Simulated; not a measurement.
Input file for the program:

Input:
```yaml
crystal:
  lattice:
    - [-2.3601958581, 2.3601958581, 7.2976173894]
    - [2.3601958581, -2.3601958581, 7.2976173894]
    - [2.3601958581, 2.3601958581, -7.2976173894]
  atoms:
    - { symbol: Ba, position: [0.0, 0.0, 0.0] }
    - { symbol: Ba, position: [0.75, 0.25, 0.5] }
    - { symbol: Ge, position: [0.4161398732, 0.4161398732, 0.0] }
    - { symbol: Ge, position: [0.1661398732, 0.6661398732, 0.5] }
    - { symbol: Ge, position: [0.3338601268, 0.8338601268, 0.5] }
    - { symbol: Ge, position: [0.5838601268, 0.5838601268, 0.0] }
kpoints:
  mp_grid: { grid: [12, 12, 12] }
  band_path:
    path:
      - [[0.0, 0.0, 0.0], [0.0, 0.0, 0.5], [0.25, 0.25, 0.25], [0.0, 0.5, 0.0], [0.0, 0.0, 0.0], [0.5, 0.5, -0.5], [0.2761501339, 0.7238498661, -0.2761501339]]  # Γ-X-P-N-Γ-M-S
      - [[-0.2761501339, 0.2761501339, 0.2761501339], [0.0, 0.0, 0.0]]  # S_0-Γ
      - [[0.0, 0.0, 0.5], [-0.0523002678, 0.0523002678, 0.5]]  # X-R
      - [[0.5, 0.5, -0.0523002678], [0.5, 0.5, -0.5]]  # G-M
    npoints: 12
basis: { xc_grid: 2 }
hamiltonian:
  xc: pbesol
  pseudopotentials: { kind: paw }
scf:
  n_extra_bands: 12
  convergence: { dr2_threshold: 0.0000000001 }
  occupations: { method: gaussian, width: 0.05 }
checkpoint: { write: metal.run }
output:
  forces: true
  stress: true
  eigenvalues: true
  cutoff_correction: 700 eV
  dos:
    e_range: [-15.0, 12.0]
    de: 0.05
    nscf_kmesh: { grid: [19, 19, 19] }
    projected: { site_lists: { cell: [Ba, Ge] } }
```

Output (shortened):

```
basis.fft_grid_basis auto: the FFT boxes are laid along the combinations [[1, 0, 1], [0, 1, 1], [0, 0, 1]] of the cell's own vectors, 4.720, 4.720 and 8.025 Å …
Pseudopotential: Ba, paw, valence charge 10
Pseudopotential: Ge, paw, valence charge 14
Functional definition: PBEsol
Crystal: 6 atoms, lattice volume = 162.606 Å³
Basis set: ecut = 420 eV, 3185 PW (Γ), FFT grids on a1+a3, a2+a3, a3, exchange–correlation on 64×64×108 points (8 copies of the dense FFT grid, shifted against one another)
Bands: 50, of which v1, the nominal top of the filled ones, is band 38 counted from 1 (37 counted from 0)
Symmetry: 16 space group operations
Space group: I41/amd (ITA 141), of the structure as read, at distance tolerance 5.5e-5 Å
k-points: 163 of 1728
SCF iter   1: F=—  HF=-28742.610937 eV  |F-HF|=—  |Δ(HF+E_count)|=         —  Δρ=2.27e-3  dr2=1.72e-2  ethr=1.77e-3  ⟨swp⟩=7.7  Hψ=35805  notcnv=0  defer=211
preconditioner: auto → Kerker (q_TF=auto, 2.403 Å⁻¹)
SCF iter   2: F=—  HF=-28742.604470 eV  |F-HF|=—  |Δ(HF+E_count)|=   6.47e-3  Δρ=1.51e-3  dr2=9.07e-3  ethr=2.26e-5  ⟨swp⟩=2.4  Hψ=13765  notcnv=0  defer=453
SCF iter   3: F=—  HF=-28742.602175 eV  |F-HF|=—  |Δ(HF+E_count)|=   2.29e-3  Δρ=3.92e-4  dr2=6.00e-4  ethr=1.19e-5  ⟨swp⟩=2.0  Hψ=8907  notcnv=0  defer=453
SCF iter   4: F=—  HF=-28742.602087 eV  |F-HF|=—  |Δ(HF+E_count)|=   8.80e-5  Δρ=1.70e-4  dr2=7.35e-5  ethr=7.89e-7  ⟨swp⟩=2.0  Hψ=13032  notcnv=0  defer=453
SCF iter   5: F=—  HF=-28742.602057 eV  |F-HF|=—  |Δ(HF+E_count)|=   2.99e-5  Δρ=1.24e-4  dr2=2.41e-5  ethr=9.68e-8  ⟨swp⟩=2.0  Hψ=13045  notcnv=0  defer=453
SCF iter   6: F=—  HF=-28742.602040 eV  |F-HF|=—  |Δ(HF+E_count)|=   1.79e-5  Δρ=3.75e-5  dr2=2.82e-6  ethr=3.17e-8  ⟨swp⟩=2.0  Hψ=13031  notcnv=0  defer=453
SCF iter   7: F=—  HF=-28742.602039 eV  |F-HF|=—  |Δ(HF+E_count)|=   1.09e-6  Δρ=5.67e-6  dr2=9.49e-8  ethr=3.71e-9  ⟨swp⟩=2.0  Hψ=13042  notcnv=0  defer=459
SCF iter   8: F=—  HF=-28742.602038 eV  |F-HF|=—  |Δ(HF+E_count)|=   2.07e-8  Δρ=1.38e-6  dr2=5.78e-9  ethr=1.25e-10  ⟨swp⟩=2.0  Hψ=13191  notcnv=0  defer=459
SCF iter  10: F=-28742.602038 eV  HF=-28742.602038 eV  |F-HF|=3.64e-12  |Δ(HF+E_count)|=  7.28e-12  Δρ=7.88e-8  dr2=1.57e-11  ethr=1.00e-12  ⟨swp⟩=10.4  Hψ=39667  notcnv=0
SCF 1 converged in 10 iterations: F = -28742.602038 eV  dr2 = 1.57e-11
NSCF: frozen V_eff on 112 k-points
NSCF: frozen V_eff on 550 k-points
SCF converged after 10 iterations
Free energy (F): -28742.602038 eV
Harris-Foulkes:  -28742.602038 eV  (|F-HF|=3.64e-12)
Internal energy: -28742.599619 eV  (E = F + TS)
E sigma→0 (E₀):  -28742.600829 eV
Entropy (-TS):   -0.002419 eV (-0.403 meV/atom)
Estimated correction to a cutoff of 700 eV: -0.005354 eV
Fermi energy:    9.222404 eV
--- Per-component energies (eV) ---
  E_band       = -612.030004
  E_kinetic    = 784.664825
  E_local      = -10908.144962  (includes V_loc(G=0)·N_el)
  E_nonlocal   = 1791.707383
  E_hartree    = 4784.804761
  E_xc         = -635.567729
  E_vxc        = -532.614255  (∫ρ·V_xc dr)
  E_paw        = -18191.962568  (= ΣΔE_a)
  E_vpaw       = -1317.253683  (= ΣTr[D̂ρ^β])
  E_aug_tail   = 0.001188  (compensation charges beyond the density's cutoff)
  E_ewald      = -6372.077128
  E_core_change = 3.974611  (= ΣΔE_core)
  E_smearing   = -0.002419  (= −TS)
  E_closure    = 0.000000  (closes the sum)
  Σ components = -28742.602038   (vs F -28742.602038, Δ=0.00e0)
  [band-id]    e_kinetic+e_local+e_nonlocal+2·e_hartree+e_vxc+e_vpaw+e_augmentation_tail = -612.029982   (vs E_band -612.030004, Δ=2.22e-5)
--- Forces (eV/Å), atoms counted from 1 ---
  atom   1  Ba     0.00000000     0.00000000     0.00000000
  atom   2  Ba     0.00000000     0.00000000     0.00000000
  atom   3  Ge     0.00000000     0.00000000    -0.00030766
  atom   4  Ge     0.00000000     0.00000000    -0.00030766
  atom   5  Ge     0.00000000     0.00000000     0.00030766
  atom   6  Ge     0.00000000     0.00000000     0.00030766
  max |Σ_I F_I| component: 0.00e0 eV/Å
--- Stress (GPa, compression-positive) ---
       -0.001290       0.000000       0.000000
        0.000000      -0.001290       0.000000
        0.000000       0.000000       0.001039
  P = ⅓ Tr σ = -0.0005 GPa (-0.005 kbar)
--- Band table (eV; the first three rows and the last of 163) ---
  k-point 0: bands = ["-18.1287", "-18.0827", "-15.1154", "-15.0978", "-15.0562", "-15.0562", "-15.0237", "-14.9849", "-14.9844", "-14.9844", "-14.9767", "-14.9728", "-14.9350", "-14.9114", "-14.8999", "-14.8964", "-14.8964", "-14.8858", "-14.8858", …
  k-point 1: bands = ["-18.1266", "-18.0824", "-15.1173", "-15.0997", "-15.0581", "-15.0538", "-15.0292", "-14.9909", "-14.9841", "-14.9793", "-14.9720", "-14.9690", "-14.9336", "-14.9133", "-14.9022", "-14.8973", "-14.8951", "-14.8844", "-14.8841", …
  k-point 2: bands = ["-18.1207", "-18.0816", "-15.1220", "-15.1050", "-15.0629", "-15.0478", "-15.0404", "-14.9984", "-14.9813", "-14.9696", "-14.9693", "-14.9584", "-14.9305", "-14.9176", "-14.9073", "-14.8993", "-14.8911", "-14.8811", "-14.8808", …
  k-point 162: bands = ["-18.1058", "-18.1058", "-15.1066", "-15.1066", "-15.0568", "-15.0568", "-15.0081", "-15.0081", "-14.9818", "-14.9818", "-14.9793", "-14.9793", "-14.9059", "-14.9059", "-14.9052", "-14.9052", "-14.8981", "-14.8981", "-14.8783", …
```

Cost: around 5 core-minutes (rough) on shared cores.

Space group I4_1/amd. The workflow started from an entry of the Crystallography Open Database (COD). Its standing as an ambient phase is unchecked. The cell was relaxed with PBEsol under the symmetry of its start; its stability against distortions is not shown here. Spin–orbit coupling is left out wherever it is not named.

Potentials: the later of the program's two PAW sets.

The program is a plane-wave DFT code.
